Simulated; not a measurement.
Question: TiOs (CsCl type, Pm-3m) is relaxed with the unnamed program at the r²SCAN level (PAW). What lattice parameters of the conventional cell result?

Answer: a = 3.080 Å.

The workflow started from an entry of the Crystallography Open Database (COD). Its standing as an ambient phase is unchecked. Symmetry was held in the r²SCAN relaxation; whether a distortion lowers the energy is not shown. No spin polarisation was allowed. Spin–orbit coupling is left out wherever it is not named.

Potentials: the later of the program's two PAW sets.
